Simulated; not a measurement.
W$_{2}$NS$_{2}$:
```yaml
crystal:
  lattice:
    - [3.03166, 0.00000, 0.00000]
    - [-1.51583, 2.62549, 0.00000]
    - [0.00000, 0.00000, 38.00000]
  atoms:
    - { symbol: S, position: [0.33333, 0.66667, 0.41982] }
    - { symbol: W, position: [0.66667, 0.33333, 0.46309] }
    - { symbol: N, position: [0.00000, 0.00000, 0.50000] }
    - { symbol: W, position: [0.33333, 0.66667, 0.53691] }
    - { symbol: S, position: [0.66667, 0.33333, 0.58018] }
```
Free-standing layer in the xy plane with vacuum along z and no interaction between images.

Relaxed with PBE. Special points in fractions of this cell's reciprocal vectors: Γ (0.000, 0.000, 0.000); M (0.500, 0.000, 0.000); K (0.333, 0.333, 0.000).

Task: List the band energies nearest the Fermi level at these points for the unnamed program at the PBE level (PAW).

Result: In eV from the Fermi level; about four levels below and three above (degenerate sets whole), none deeper than 8.9 eV; points with the same levels are listed once.

```tsv
k	below	above
Γ	-0.73 -0.73 -0.72 -0.72 -0.36	0.15 0.15 2.68 2.68
M	-3.02 -2.97 -1.96 -1.66	2.40 2.41 2.66
K	-4.97 -4.97 -4.15 -4.15 -0.09	0.35 0.35 1.08
```

Space group P-3m1 (M2XT2 MXene (fcc sites)-type). The layer was typed in or built on a layer type; whether it exists free-standing was not checked. The PBE relaxation kept the symmetry of its start; its stability against distortions is not shown here. The workflow began spin-polarised and lost its moments. Spin–orbit coupling is left out wherever it is not named.

Potentials: the later of the program's two PAW sets.
